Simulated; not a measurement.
PbI$_{2}$:
```
PbI2
1.0
    4.67411     0.00000     0.00000
   -2.33705     4.04789     0.00000
    0.00000     0.00000    15.71613
Pb I
2 4
Direct
  0.33333   0.66667   0.00000
  0.66667   0.33333   0.50000
  0.33333   0.66667   0.38169
  0.66667   0.33333   0.88169
  0.00000   0.00000   0.61831
  0.00000   0.00000   0.11831
```

Relaxed with PBE. Special points in fractions of this cell's reciprocal vectors: Γ (0.000, 0.000, 0.000); M (0.500, 0.000, 0.000); K (0.333, 0.333, 0.000); A (0.000, 0.000, 0.500); L (0.500, 0.000, 0.500); H (0.333, 0.333, 0.500).

Task: List the band energies nearest the valence-band maximum at these points for DFT-PBE with PAW potentials.

Result: In eV from the valence-band maximum; about four levels below and three above (degenerate sets whole), none deeper than 8.9 eV; points with the same levels are listed once.

```tsv
k	below	above
Γ	-0.55 -0.55 -0.51 -0.51 -0.11	2.45 2.57 3.42 3.42
M	-0.65 -0.65 -0.58 -0.56 -0.46	3.19 3.38 4.02
K	-0.80 -0.80 -0.64 -0.09 -0.09	3.78 3.96 3.96
A	-0.53 -0.53 -0.53 -0.53 -0.27 -0.27	2.50 2.50 3.43 3.43 3.43 3.43
L	-0.60 -0.60 -0.45 -0.45	3.27 3.27 4.09 4.09
H	-0.78 -0.78 -0.77 -0.77 -0.10 -0.10	3.98 3.98 3.99 3.99
```

Space group P6_3mc. The workflow started from an entry of the Crystallography Open Database (COD), which files this formula under 4 space groups. It is not the phase usual at ambient conditions (space group No. 164). The cell was relaxed with PBE under the symmetry of its start; whether a distortion lowers the energy is not shown. The volume lies over 15 % above that of the usual cell of this phase: another minimum, or an error of the functional. A crystal of weakly bound layers computed without a dispersion correction: the cell and the soft elastic constants depend strongly on that. Spin–orbit coupling is left out wherever it is not named.

Potentials: the later of the program's two PAW sets.
